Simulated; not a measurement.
Relaxed TaS2 (CdI2 type):

```
TaS2
1.0
    3.32882     0.00000     0.00000
   -1.66441     2.88285     0.00000
    0.00000     0.00000     5.78549
Ta S
1 2
Direct
  0.00000   0.00000   0.00000
  0.33333   0.66667   0.26700
  0.66667   0.33333   0.73300
```

In this cell atom 3 (S, nearest neighbour Ta at 2.466 Å; its periodic images, 3.3 Å or more away, move with it) is moved by u·(1.000, 0.000, 0.000) + v·(0.000, 0.000, 1.000); the rest is frozen.

Method: PBE-D3(BJ) (plane waves to 420 eV, PAW, scalar-relativistic). k mesh 13×13×7 (Γ-centred), Fermi-Dirac smearing 0.05 eV. Compression counts positive. Points where atoms come too close for the PAW data are left out (x in tables, blank in figures). With partly filled bands, energies and forces of such displacements shift with the k mesh and the smearing. Spin-orbit coupling is left out, though Ta is heavy. TaS2 is run without spin polarisation. TaS2 was relaxed with its symmetry unable to fall. The last digit holds for this mesh only.

Changes of P (GPa) from the point u = 0.000 Å, v = 0.000 Å when one coordinate moves alone (two changes are said to add if the coupling is within 5 % of the smaller one, nearly so within 20 %):

```json
[
 {"point": "u = 0.000 Å, v = -0.620 Å", "change": "-13.49"},
 {"point": "u = 0.000 Å, v = -0.310 Å", "change": "-9.89"},
 {"point": "u = -0.620 Å, v = 0.000 Å", "change": "10.67"},
 {"point": "u = -0.310 Å, v = 0.000 Å", "change": "2.77"},
 {"point": "u = 0.310 Å, v = 0.000 Å", "change": "2.77"},
 {"point": "u = 0.620 Å, v = 0.000 Å", "change": "10.67"},
 {"point": "u = 0.000 Å, v = 0.310 Å", "change": "17.42"},
 {"point": "u = 0.000 Å, v = 0.620 Å", "change": "41.25"}
]
```

Question: Do the two effects add at u = -0.310 Å, v = -0.620 Å? Give the computed change.

Answer: The sum of the single changes is 2.77 + (-13.49) = -10.72; the calculation gives -12.71, so the coupling contributes -1.99 (over 20 % of the smaller single change, not additive).

Question: What is the change at u = 0.620 Å, v = -0.310 Å, where both move, and how far is it from the sum?

Answer: The sum of the single changes is 10.67 + (-9.89) = 0.78; the calculation gives -4.39, so the coupling contributes -5.17 (over 20 % of the smaller single change, not additive).

Question: What is the change at u = -0.620 Å, v = -0.620 Å, where both move, and how far is it from the sum?

Answer: The sum of the single changes is 10.67 + (-13.49) = -2.82; the calculation gives -10.64, so the coupling contributes -7.82 (over 20 % of the smaller single change, not additive).

(For displaced atoms, the force is minus the slope of the energy, and its curvature is a force constant, which sets phonon frequencies.)
